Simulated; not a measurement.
According to r²SCAN (plane waves, PAW), CoPdN$_{2}$ in the trigonal phase (R-3m; Co on 3b, Pd on 3a, N on 6c) relaxes to a = 2.764 Å, c = 18.024 Å. Co has 6 nearest neighbours from 1.90 Å (octahedral); Pd has 2 nearest neighbours from 1.96 Å (linear). Against the elements it lies at 0.44 eV/atom, with no fitted shifts.

Electronic character: metallic (no gap). The magnetic state found is ferromagnetic. The net moment is 0.22 μB per atom.

The start of the workflow was typed in or built on a structure type; neither database checked (COD, Materials Project) lists it. Its standing as an ambient phase is unchecked. The r²SCAN relaxation kept the symmetry of its start; its stability against distortions is not shown here. Spin order of the final state: ferromagnetic, the only order run, not a proven ground state. Its formation energy is positive at this level, so the cell may be metastable or incomplete. Other orbital occupations within this spin state were not tried. No Hubbard U is applied. For itinerant 3d metals, meta-GGAs of the SCAN family and hybrids are commonly reported to give too large moments. The references are the lowest solids computed at this level, not always the standard phases (solids in place of the gases). Spin–orbit coupling is left out wherever it is not named.

Potentials: the earlier of the program's two PAW sets. The files were generated under PBE; for other functionals the program regenerates the frozen cores, and for LDA and PBEsol the local potential too.
